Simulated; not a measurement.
SnSe:
Space group Fm-3m (No. 225); a = 6.057 Å, b = 6.057 Å, c = 6.057 Å, α = 90.00°, β = 90.00°, γ = 90.00°

| atom | site | symmetry | x | y | z |
|---|---|---|---|---|---|
| Sn | 4a | m-3m | 0.0000 | 0.0000 | 0.0000 |
| Se | 4b | m-3m | 0.5000 | 0.5000 | 0.5000 |
(The calculation used a cell of 2 atoms; values per cell refer to that cell.)

Relaxed with PBE. Plane-wave PAW PBE gives no gap.

What gap does HSE06 give on the same cell (PAW)?

0.31 eV. The hybrid was solved on a coarser mesh and at special points; its gap is the smallest among all of these. On such a mesh it can open a false gap in a semimetal.

```csv
k,v1 PBE,c1 PBE,v1 HSE06,c1 HSE06
Γ,-2.30,4.09,…,…
X,-3.71,2.93,…,…
L,-0.15,0.35,0.00,0.31
W,-0.97,1.32,…,…
K,-2.60,3.04,…,…
```

Top valence (v1) and lowest conduction level (c1) in eV from each method's valence maximum (which need not be a listed point): supply the withheld HSE06 values.


- Γ, v1 HSE06: -2.83
- Γ, c1 HSE06: 4.64
- X, v1 HSE06: -4.38
- X, c1 HSE06: 3.15
- W, v1 HSE06: -1.29
- W, c1 HSE06: 1.59
- K, v1 HSE06: -3.02
- K, c1 HSE06: 3.41

Cost on shared cores: the PBE run (SCF on a 12×12×12 mesh, then bands and DOS) roughly 22 core-seconds, the HSE06 run (SCF on 6×6×6, then a few points) very roughly 2.6 core-minutes; the tasks are unlike.

The cell is a constructed one: a structure type filled with these elements; the Crystallography Open Database files this formula in space group No. 225, but the cells were not matched. It is not the phase usual at ambient conditions (space group No. 62). The PBE relaxation kept the symmetry of its start; its stability against distortions is not shown here. Scalar-relativistic: spin–orbit coupling is off unless named, which matters more the heavier the elements.

Potentials: the later of the program's two PAW sets.
